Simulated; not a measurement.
SnO2:
```xyz
6
Lattice="4.7218 0.0000 0.0000 0.0000 4.7233 0.0000 0.0000 0.0000 3.1903" Properties=species:S:1:pos:R:3 pbc="T T T"
Sn     2.3609     2.3616     1.5951
Sn     0.0000     0.0000     0.0000
O      1.4449     1.4460     0.0000
O      3.2769     3.2773     0.0000
O      3.8058     0.9157     1.5951
O      0.9160     3.8076     1.5951
```

Tensor components refer to the Cartesian frame of this cell.

### Question
Give the high-frequency dielectric tensor and the Born effective charge tensors of the independent atoms from DFPT, DFT-LDA with PAW potentials.

### Answer

ε∞:
```
4.43  0.00  0.00
0.00  4.43  0.00
0.00  0.00  4.77
```
Z* of atom 1 (Sn), rows: field, columns: displacement, in e:
```
 4.12  -0.46   0.00
-0.45   4.12   0.00
 0.00   0.00   4.53
```
Z* of atom 3 (O), rows: field, columns: displacement, in e:
```
-2.06  -0.73   0.00
-0.73  -2.06   0.00
 0.00   0.00  -2.27
```

Space group Pnnm, with a and b so nearly equal that the cell is in effect rutile (P4_2/mnm). The LDA relaxation kept the symmetry of its start; of distortions, only those at the zone centre were tested. Spin–orbit coupling is left out wherever it is not named.

Potentials: the later of the program's two PAW sets.
